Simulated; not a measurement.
A relaxation computed with an electronic-structure code, from input to last step.

```yaml
crystal:
  lattice:
    - [5.8652668363, 0.0, 0.0]
    - [-2.9326334181, 5.0794700802, 0.0]
    - [0.0, 0.0, 5.9104045008]
  atoms:
    - { symbol: K, position: [0.6666666667, 0.0, 0.3095861243] }
    - { symbol: K, position: [0.3333333333, 0.3333333333, 0.3095861243] }
    - { symbol: K, position: [0.0, 0.6666666667, 0.3095861243] }
    - { symbol: Pb, position: [0.0, 0.0, 0.75] }
basis:
  ecutwfc: 420
kpoints:
  mp_grid: { grid: [3, 3, 4] }
hamiltonian:
  xc: pbe
scf:
  occupations: { method: gaussian, width: 0.1 }
  lower_state_search: "off"
output:
  forces: true
  stress: true
  eigenvalues: true
relax:
  adjacent_minimum: "off"
  f_tol: 0.04
  max_steps: 70
  cell: { stress_tol: 0.4 }
```

```bash
dft run input.yaml --threads 1 --pin off --max-ram 2560MiB --backend cpu --events-out ev --progress --plain --runs-dir out
```

Method: DFT PBE, scalar-relativistic, plane waves, PAW.

Of 13 frames 10 are shown, positions in Å and forces in eV/Å; the SCF threshold varies from step to step. Steps run on the plane waves of an earlier cell, with a Pulay correction in the pressure. The basis is chosen afresh for the last frame, the zero of the energies, and at times for earlier ones too; energy and pressure step there, also at an unchanged geometry. Here that happened at step 8 (-20 meV/atom, 0.6 GPa); the frames before carry an error of that size.

```xyz
4
Lattice="5.8653 0.0000 0.0000 -2.9326 5.0795 0.0000 0.0000 0.0000 5.9104" Properties=species:S:1:pos:R:3:forces:R:3 pbc="T T T" step=1 free_energy_over_end_meV_per_atom=524.91 pressure_GPa=3.63
K     3.9102    0.0000    1.8298   -0.4203    0.0000   -0.4440
K     0.9775    1.6932    1.8298    0.2102    0.3640   -0.4440
K    -1.9551    3.3863    1.8298    0.2102   -0.3640   -0.4440
Pb    0.0000    0.0000    4.4328    0.0000    0.0000    1.3316
4
Lattice="6.1523 0.0000 0.0000 -3.0762 5.3281 0.0000 0.0000 0.0000 5.7458" Properties=species:S:1:pos:R:3:forces:R:3 pbc="T T T" step=2 free_energy_over_end_meV_per_atom=329.67 pressure_GPa=2.14
K     4.0569    0.0000    1.7311   -0.1221    0.0000   -0.1652
K     1.0477    1.8147    1.7311    0.0611    0.1058   -0.1652
K    -2.0284    3.5134    1.7311    0.0611   -0.1058   -0.1652
Pb    0.0000    0.0000    4.4527    0.0000    0.0000    0.4957
4
Lattice="6.7241 0.0000 0.0000 -3.3620 5.8232 0.0000 0.0000 0.0000 5.3699" Properties=species:S:1:pos:R:3:forces:R:3 pbc="T T T" step=4 free_energy_over_end_meV_per_atom=135.10 pressure_GPa=0.76
K     4.3910    0.0000    1.5852   -0.1013    0.0000   -0.0090
K     1.1665    2.0205    1.5852    0.0506    0.0877   -0.0090
K    -2.1955    3.8027    1.5852    0.0506   -0.0877   -0.0090
Pb    0.0000    0.0000    4.2592    0.0000    0.0000    0.0271
4
Lattice="6.9624 0.0000 0.0000 -3.4812 6.0297 0.0000 0.0000 0.0000 5.0813" Properties=species:S:1:pos:R:3:forces:R:3 pbc="T T T" step=5 free_energy_over_end_meV_per_atom=67.48 pressure_GPa=0.30
K     4.4660    0.0000    1.4955   -0.0157    0.0000    0.0057
K     1.2482    2.1620    1.4955    0.0079    0.0136    0.0057
K    -2.2330    3.8677    1.4955    0.0079   -0.0136    0.0057
Pb    0.0000    0.0000    4.0437    0.0000    0.0000   -0.0169
4
Lattice="7.1734 0.0000 0.0000 -3.5867 6.2124 0.0000 0.0000 0.0000 4.7933" Properties=species:S:1:pos:R:3:forces:R:3 pbc="T T T" step=6 free_energy_over_end_meV_per_atom=38.50 pressure_GPa=-0.08
K     4.5415    0.0000    1.4089    0.0138    0.0000    0.0101
K     1.3160    2.2793    1.4089   -0.0069   -0.0120    0.0101
K    -2.2708    3.9331    1.4089   -0.0069    0.0120    0.0101
Pb    0.0000    0.0000    3.8200    0.0000    0.0000   -0.0302
4
Lattice="7.2411 0.0000 0.0000 -3.6206 6.2710 0.0000 0.0000 0.0000 4.6668" Properties=species:S:1:pos:R:3:forces:R:3 pbc="T T T" step=8 free_energy_over_end_meV_per_atom=15.35 pressure_GPa=0.44
K     4.5610    0.0000    1.3719    0.0103    0.0000    0.0090
K     1.3400    2.3210    1.3719   -0.0052   -0.0090    0.0090
K    -2.2805    3.9500    1.3719   -0.0052    0.0090    0.0090
Pb    0.0000    0.0000    3.7188    0.0000    0.0000   -0.0271
4
Lattice="7.3571 0.0000 0.0000 -3.6786 6.3715 0.0000 0.0000 0.0000 4.5393" Properties=species:S:1:pos:R:3:forces:R:3 pbc="T T T" step=9 free_energy_over_end_meV_per_atom=8.37 pressure_GPa=0.41
K     4.6250    0.0000    1.3382   -0.0008    0.0000   -0.0013
K     1.3661    2.3661    1.3382    0.0004    0.0007   -0.0013
K    -2.3125    4.0054    1.3382    0.0004   -0.0007   -0.0013
Pb    0.0000    0.0000    3.6058    0.0000    0.0000    0.0037
4
Lattice="7.4934 0.0000 0.0000 -3.7467 6.4895 0.0000 0.0000 0.0000 4.5099" Properties=species:S:1:pos:R:3:forces:R:3 pbc="T T T" step=10 free_energy_over_end_meV_per_atom=4.60 pressure_GPa=0.11
K     4.6807    0.0000    1.3321    0.0508    0.0000   -0.0065
K     1.4064    2.4359    1.3321   -0.0254   -0.0440   -0.0065
K    -2.3403    4.0536    1.3321   -0.0254    0.0440   -0.0065
Pb    0.0000    0.0000    3.5747    0.0000    0.0000    0.0196
4
Lattice="7.7087 0.0000 0.0000 -3.8544 6.6760 0.0000 0.0000 0.0000 4.5677" Properties=species:S:1:pos:R:3:forces:R:3 pbc="T T T" step=12 free_energy_over_end_meV_per_atom=0.13 pressure_GPa=0.03
K     4.9575    0.0000    1.3465   -0.0009    0.0000   -0.0010
K     1.3756    2.3826    1.3465    0.0005    0.0008   -0.0010
K    -2.4788    4.2934    1.3465    0.0005   -0.0008   -0.0010
Pb    0.0000    0.0000    3.6287    0.0000    0.0000    0.0029
4
Lattice="7.7087 0.0000 0.0000 -3.8544 6.6760 0.0000 0.0000 0.0000 4.5677" Properties=species:S:1:pos:R:3:forces:R:3 pbc="T T T" step=13 free_energy_over_end_meV_per_atom=0.00 pressure_GPa=0.03
K     4.9575    0.0000    1.3465   -0.0009    0.0000   -0.0010
K     1.3756    2.3826    1.3465    0.0005    0.0008   -0.0010
K    -2.4788    4.2934    1.3465    0.0005   -0.0008   -0.0010
Pb    0.0000    0.0000    3.6287    0.0000    0.0000    0.0029
```

The start is a random arrangement. At the end the space group is P-62m (tolerance 0.05 Å).

Time: 89 s on 1 thread of Intel(R) Xeon(R) Platinum 8259CL CPU @ 2.50GHz (Skylake/Cascade Lake), on a shared host, peak memory 0.47 GiB.

The k mesh is coarse. Spin–orbit coupling is left out, which can shift energies with elements as heavy as these.